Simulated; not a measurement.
SiTe, settings compared

Input:

```yaml
crystal:
  lattice:
    - [-0.055924, 2.906938, 2.875687]
    - [2.815733, -0.038894, 2.858657]
    - [2.846762, 2.920937, -0.069924]
  atoms:
    - { symbol: Si, position: [0.951542, 0.98923, 0.035742] }
    - { symbol: Te, position: [0.259081, 0.271743, 0.257328] }
kpoints:
  mp_grid: { grid: [5, 5, 5], shift: [0.5, 0.5, 0.5] }
magnetization:
  spin_polarized: true
scf:
  occupations: { method: fermi_dirac, width: 0.098 }
hamiltonian:
  pseudopotentials: { kind: paw }
  xc: pbe
basis:
  ecutwfc: 420
total_charge: -1.0
output:
  forces: true
  stress: true
  eigenvalues: true
```

Launch command:

```bash
dft run input.yaml --threads 1 --pin off --max-ram 2560MiB --backend cpu --events-out ev --progress --plain --runs-dir out
```

Origin of the cell: a cell with some sites substituted, so it need not be a known compound.

Output of this run (shortened):

```
Pseudopotentials: kind: paw
Pseudopotential: Si, paw, valence charge 4, recommended cutoff 420 eV (normal), Si.paw
Pseudopotential: Te, paw, valence charge 16, recommended cutoff 420 eV (normal), Te.paw
Functional definition: PBE
  exchange = pbe_x(kappa = kappa, mu = beta*pi^2/3)
  correlation = pbe_c(beta = beta)
Crystal: 2 atoms, lattice volume = 48.665 Å³
Basis set: ecut = 420 eV, 939 PW (Γ), exchange–correlation on 60×54×60 points (8 copies of the dense FFT grid, shifted against one another)
Bands: 15, of which v1, the nominal top of the filled ones, is band 11 counted from 1 (10 counted from 0)
Symmetry: 1 space group operations
Space group: P1 (ITA 1), of the structure as read, at distance tolerance 3.7e-5 Å
k-points: 63 of 125 (time reversal used)
[… 4 lines left out …]
Initial density: superposition of atomic densities (chi_scale 0.1, normalization cell, long waves kept (reshape's long-wave potential 0.00 eV rms))
Functional: x = pbe(κ = 0.804, μ = 0.219515), c = pbe(β = 0.066725)
SCF iter   1: F=—  HF=-7607.362396 eV  Δρ=5.49e-2  dr2=9.62e0  dr2_m=0.00e0  M=0.000 μB ∫|m|=0.000 μB
SCF iter   2: F=—  HF=-7605.194679 eV  Δρ=3.82e-2  dr2=4.83e0  dr2_m=0.00e0  M=0.000 μB ∫|m|=0.000 μB
SCF iter   3: F=—  HF=-7601.713107 eV  Δρ=2.51e-2  dr2=1.72e-1  dr2_m=2.41e-1  M=2.010 μB ∫|m|=2.010 μB
SCF iter   4: F=—  HF=-7602.815885 eV  Δρ=1.66e-2  dr2=1.01e-1  dr2_m=9.42e-2  M=0.745 μB ∫|m|=0.745 μB  defer=3
SCF iter   5: F=—  HF=-7602.943712 eV  Δρ=1.01e-2  dr2=4.02e-2  dr2_m=3.60e-2  M=0.455 μB ∫|m|=0.457 μB
SCF iter   6: F=—  HF=-7603.038912 eV  Δρ=1.62e-3  dr2=1.56e-3  dr2_m=8.40e-4  M=0.069 μB ∫|m|=0.074 μB
SCF iter   7: F=—  HF=-7603.042845 eV  Δρ=2.99e-4  dr2=3.50e-4  dr2_m=0.00e0  M=0.000 μB ∫|m|=0.000 μB
SCF iter   8: F=—  HF=-7603.042805 eV  Δρ=1.67e-4  dr2=9.99e-5  dr2_m=0.00e0  M=0.000 μB ∫|m|=0.000 μB
SCF iter   9: F=—  HF=-7603.042812 eV  Δρ=7.74e-5  dr2=2.25e-5  dr2_m=0.00e0  M=0.000 μB ∫|m|=0.000 μB
SCF iter  10: F=—  HF=-7603.042812 eV  Δρ=1.03e-5  dr2=2.89e-7  dr2_m=0.00e0  M=0.000 μB ∫|m|=0.000 μB
SCF iter  11: F=-7603.042812 eV  HF=-7603.042812 eV  Δρ=2.99e-6  dr2=2.30e-8  dr2_m=0.00e0  M=0.000 μB ∫|m|=0.000 μB
SCF 1 converged in 11 iterations: F = -7603.042812 eV  dr2 = 2.30e-8
SCF converged after 11 iterations
Magnetization: 0.0000 μB (10.5000 up, 10.5000 down)
Absolute magnetization: 0.0000 μB (∫|ρ↑−ρ↓|)
Spin contamination: 0.0000 ħ² per cell (⟨S²⟩ above its minimum at these occupations)
Per-site moments (μB) at R_I (Å): [(0.0, 0.965601), (0.0, 0.965601)]
Free energy (F): -7603.042812 eV
Harris-Foulkes:  -7603.042812 eV  (|F-HF|=3.97e-9)
Internal energy: -7602.996591 eV  (E = F + TS)
E sigma→0 (E₀):  -7603.019701 eV
Entropy (-TS):   -0.046221 eV (-23.110 meV/atom)
Fermi energy:    10.538584 eV
--- Per-component energies (eV) ---
  E_band       = -239.804125
  E_kinetic    = 239.603835
  E_local      = -1390.629131  (includes V_loc(G=0)·N_el)
  E_nonlocal   = -279.806046
  E_hartree    = 869.834149
  E_xc         = -191.872411
  E_vxc        = -166.916843  (∫ρ·V_xc dr)
  E_paw        = -5175.241296  (= ΣΔE_a)
  E_vpaw       = -381.722683  (= ΣTr[D̂ρ^β])
  E_aug_tail   = -0.000168  (compensation charges beyond the density's cutoff)
  E_ewald      = -1674.885523
  E_smearing   = -0.046221  (= −TS)
  E_deformation_potential = -14.568737  (in the stress; not in F)
  Σ components = -7603.042812   (vs F -7603.042812, Δ=0.00e0)
--- Forces (eV/Å), atoms counted from 1 ---
  atom   1  Si    -0.203379     0.228784     0.927167
  atom   2  Te     0.203368    -0.228789    -0.927172
  max |Σ_I F_I| component: 1.13e-5 eV/Å
--- Stress (GPa, compression-positive) ---
       20.412606      -6.124461      -1.422928
       -6.124462      22.282096       1.171263
       -1.422933       1.171260      20.219502
  P = ⅓ Tr σ = 20.9714 GPa (209.714 kbar)
```

The same input was run again with these changes:

1. `scf.mixing.algorithm` default → msr1; `scf.mixing.beta` default → 0.1; `basis.ecutrho_ratio` default → 4; `basis.xc_grid` default → 4
2. `scf.lower_state_search` default → light
3. `basis.xc_grid` default → 2
4. `hamiltonian.hubbard` default → { sites: [{ species: Si, l: p, u_eff: 40.0 }] }; `scf.max_iter` default → 50

| run | end | SCF iterations | P (GPa) | max force component (eV/Å) | gap on mesh (eV) | moment (μB) | ΔE(σ→0) (meV/atom) |
| --- | --- | --- | --- | --- | --- | --- | --- |
| base | converged | 11 | – | 0.927 | – | 0.00 | 0 |
| 1 | converged | 11 | – | 0.927 | – | 0.00 | 0.00 |
| 2 | converged | 11 | – | 0.927 | – | 0.00 | 0.00 |
| 3 | converged | 11 | – | 0.927 | – | 0.00 | 0.00 |
| 4 | converged | 15 | – | 2.832 | – | 0.00 | – |

Energies are compared only where functional, datasets, charge and starting cell are the same.

Not properties of the system: run 4 (an enormous U).

Caveats of the base run: charged cell with a uniform background, whose pressure depends on convention; no moments, though an odd count or open d shells may carry them; no spin-orbit coupling, though heavy elements are present; spin is on but no moment was typed; the k mesh is coarse if the cell is a metal.

Time of the base run: 8.5 s on 1 thread of Arm Neoverse V2, with other jobs on the host, peak memory 0.43 GiB, from the program's own first density.
